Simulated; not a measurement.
Relaxed candidate structures of TaGe$_{2}$:

A. Fm-3m (No. 225), cF36; a = 8.6663 Å, b = 8.6663 Å, c = 8.6663 Å, α = 90.00°, β = 90.00°, γ = 90.00°; Ge 24e (0.000, 0.000, 0.285); Ta 8c (0.250, 0.250, 0.250); Ta 4a (0.000, 0.000, 0.000)

B. P6₂22 (No. 180), hP9, AFLOW prototype AB2_hP9_180_d_j (C40, as in CrSi2); a = b = 4.967 Å, c = 6.750 Å, α = β = 90.00°, γ = 120.00°; Ta 3d (0.500, 0.000, 0.500); Ge 6j (0.327, 0.164, 0.167)

C. Pn-3m, origin choice 1 (No. 224), cP6, AFLOW prototype A2B_cP6_224_b_a (C3, as in Cu2O); a = 5.689 Å, b = 5.689 Å, c = 5.689 Å, α = 90.00°, β = 90.00°, γ = 90.00°; Ge 4c (0.750, 0.750, 0.750); Ta 2a (0.000, 0.000, 0.000)

D. P6mm (No. 183), hP6; a = 5.361 Å, b = 5.361 Å, c = 4.373 Å, α = 90.00°, β = 90.00°, γ = 120.00°; Ge 3c (0.500, 0.500, 0.896); Ge 1a (0.000, 0.000, 0.317); Ta 2b (0.333, 0.667, 0.399)

E. Fm-3m (No. 225), cF12, fluorite type; a = 6.230 Å, b = 6.230 Å, c = 6.230 Å, α = 90.00°, β = 90.00°, γ = 90.00°; Ta 4a (0.000, 0.000, 0.000); Ge 8c (0.250, 0.250, 0.250)

Task: Put the candidates in order of energy per atom, lowest first, for r2SCAN (plane waves to 500 eV, PAW, scalar-relativistic).

Result: B (reference, the lowest among the structures calculated here), D (+0.41 eV/atom), E (+0.70 eV/atom), A (+1.06 eV/atom), C (+1.38 eV/atom)

Each run could gain symmetry but not lose that of its start, so entries can be saddle points. B has the structure type known for TaGe$_{2}$ (C40). The others are hypothetical cells, placed on structure types or drawn at random. Static energies at zero pressure. No spin polarisation in the result.
